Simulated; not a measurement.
In PBEsol in a plane-wave PAW code, Hg in the simple rhombohedral structure (R-3m) relaxes to a = 3.543 Å, c = 6.587 Å.

Electronic character: metallic (no gap).

The cell was relaxed with PBEsol under the symmetry of its start. The substance is a gas or liquid at ambient conditions; this is its low-temperature solid. Axis ratios of metals converge slowly with the k-mesh, so a and c are less sure than the volume. Scalar-relativistic: spin–orbit coupling is off unless named, which matters more the heavier the elements.

Potentials: the earlier of the program's two PAW sets. The files were generated under PBE; for other functionals the program regenerates the frozen cores, and for LDA and PBEsol the local potential too.
